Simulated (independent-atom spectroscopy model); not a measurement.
**X-ray fluorescence of Dy₂Ge₆Pd**

Material: Dy₂Ge₆Pd, density 7.859 g/cm³ (from a DFT-relaxed cell). Calculated with the Sherman equation for a thick sample under monochromatic light: primary fluorescence only, ideal detector. Only a fixed set of main lines is modelled (Kα, Kβ; from Sc Lℓ, Lη, Lα, Lβ1-4,6,15, Lγ1-3; from Gd Mα and Mβ, which are rough), and Siegbahn partners within 80 eV are merged at their weighted mean. Lines under 1 keV or 0.3 % are left out.

Conditions: 17.479 keV photons, incidence 45°, take-off 45° from the surface.

```
energy (keV)  assignment  relative intensity  depth (μm)
       5.743       Dy Lℓ                0.34         2.9
       6.491    Dy Lα1,2                10.4         3.7
       7.204      Dy Lβ4                 1.6         4.6
       7.248      Dy Lβ1                 7.9         4.6
       7.370      Dy Lβ3                 2.3         4.8
       7.636   Dy Lβ2,15                 2.4         5.1
       8.426      Dy Lγ1                 1.2         4.1
       8.737    Dy Lγ2,3                0.78         3.8
       9.876    Ge Kα1,2               100.0         4.4
      10.980    Ge Kβ1,3                17.3         5.3
      11.101      Ge Kβ2                0.38         5.4
```

The depth is the 1/e sampling depth of each line in this geometry.

No peak is listed for Pd: its lines are not excited, lie outside the range or fall under the cut.
